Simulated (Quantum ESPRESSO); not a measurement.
Field gradients of Mg(BH₄)₂ from PBE PAW (JTH datasets; density from pw.x of a modified build of Quantum ESPRESSO, gradients reconstructed from it by a script). The input of pw.x:

```
&CONTROL
  calculation = 'scf'
  prefix = 'x'
  pseudo_dir = './pseudo'
  outdir = './out'
  tprnfor = .true.
/
&SYSTEM
  ibrav = 0
  nat = 11
  ntyp = 3
  ecutwfc = 60
  ecutrho = 240
  occupations = 'fixed'
  nbnd = 16
/
&ELECTRONS
  conv_thr = 1e-11
/
ATOMIC_SPECIES
Mg 24.305 Mg.GGA_PBE-JTH.UPF
B 10.810 B.GGA_PBE-JTH.UPF
H 1.008 H.GGA_PBE-JTH.UPF
CELL_PARAMETERS angstrom
    4.277020011910     0.000000000000     0.000000000000
   -2.138510005955     3.704007982809     0.000000000000
    0.000000000000     0.000000000000     5.365880000000
ATOMIC_POSITIONS crystal
Mg     0.000000000000     0.000000000000     0.000000000000
B      0.666666666667     0.333333333333     0.795630000000
B      0.333333333333     0.666666666667     0.204370000000
H      0.351648227590     0.175824113795     0.705348350839
H      0.648351772410     0.824175886205     0.294651649161
H      0.824175886205     0.175824113795     0.705348350839
H      0.175824113795     0.824175886205     0.294651649161
H      0.824175886205     0.648351772410     0.705348350839
H      0.175824113795     0.351648227590     0.294651649161
H      0.666666666667     0.333333333333     0.022960000000
H      0.333333333333     0.666666666667     0.977040000000
K_POINTS automatic
6 6 4 0 0 0
```
The cell was made here from a computed Materials Project entry: H4 and its equivalents moved by 0.04 Å along (-0.77, -0.44, -0.46), space group kept. The parent is Mg(BH4)2 in P-3m1; whether this form has been observed was not checked. Stability against distortions was not tested.

Vzz is the sum of three terms, each taken along its main axis: the smooth valence density, the ions (nucleus and frozen core) with the augmentation charges of all other spheres, and the all-electron minus smooth density in the atom's own sphere. The split hangs on the datasets.  Cores are frozen. Against all-electron runs on small test molecules, this scheme's |Vzz| missed by +19 % on B, −3 to +1 % on H. Mg had no test against all-electron runs.

```csv
site,smooth valence density,ions and other spheres,own sphere,Vzz (a.u.)
Mg (atom 1),0.055,-0.059,…,…
"B (atoms 2, 3)",-0.023,-0.001,…,…
"H1 (atoms 4, 5, 6, 7, 8, 9)",-0.284,0.433,…,…
"H2 (atoms 10, 11)",-0.183,0.355,…,…
```

**Question.** What belongs in the gaps?

**Answer.** 
- Mg (atom 1), own sphere: -0.070
- Mg (atom 1), Vzz (a.u.): -0.073
- B (atoms 2, 3), own sphere: -0.029
- B (atoms 2, 3), Vzz (a.u.): -0.052
- H1 (atoms 4, 5, 6, 7, 8, 9), own sphere: -0.001
- H1 (atoms 4, 5, 6, 7, 8, 9), Vzz (a.u.): 0.149
- H2 (atoms 10, 11), own sphere: -0.001
- H2 (atoms 10, 11), Vzz (a.u.): 0.171
